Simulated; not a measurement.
TlBr:
```cif
data_BrTl
_chemical_formula_sum 'Tl1 Br1'
_space_group_name_H-M_alt 'Pm-3m'
_space_group_IT_number 221
_space_group_name_Hall '-P 4 2 3'
_cell_length_a 3.99124
_cell_length_b 3.99124
_cell_length_c 3.99124
_cell_angle_alpha 90.000
_cell_angle_beta 90.000
_cell_angle_gamma 90.000
loop_
_atom_site_label
_atom_site_type_symbol
_atom_site_symmetry_multiplicity
_atom_site_Wyckoff_symbol
_atom_site_fract_x
_atom_site_fract_y
_atom_site_fract_z
_atom_site_occupancy
Tl1 Tl 1 a 0.00000 0.00000 0.00000 1
Br1 Br 1 b 0.50000 0.50000 0.50000 1
```

Relaxed with r²SCAN+D4. r²SCAN+D4 in a plane-wave PAW code gives a gap of 2.32 eV.

Q: What gap does HSE06 give on the same cell (PAW)?

A: 2.57 eV, 0.25 eV more. The hybrid was solved on a coarser mesh and at special points; its gap is the smallest among all of these.

```csv
k,v1 r²SCAN+D4,c1 r²SCAN+D4,v1 HSE06,c1 HSE06
Γ,-1.33,7.56,?,?
R,-1.96,2.54,?,?
M,-0.76,5.26,?,?
X,0.00,2.32,0.00,2.57
```

Q: Top valence (v1) and lowest conduction level (c1) in eV from each method's valence maximum (which need not be a listed point): supply the withheld HSE06 values.

A: 
- R, v1 HSE06: -2.27
- R, c1 HSE06: 2.85
- Γ, v1 HSE06: -1.57
- Γ, c1 HSE06: 7.84
- M, v1 HSE06: -0.96
- M, c1 HSE06: 5.73

Cost on shared cores: the r²SCAN+D4 run (SCF on a 7×7×7 mesh, then bands and DOS) about 17 core-seconds (a rough figure), the HSE06 run (SCF on 5×5×5, then a few points) roughly 70 core-seconds; the tasks are unlike.

The r²SCAN+D4 relaxation kept the symmetry of its start; phonons on a q-mesh show no instability. Scalar-relativistic: spin–orbit coupling is off unless named, which matters more the heavier the elements.

Potentials: the later of the program's two PAW sets.
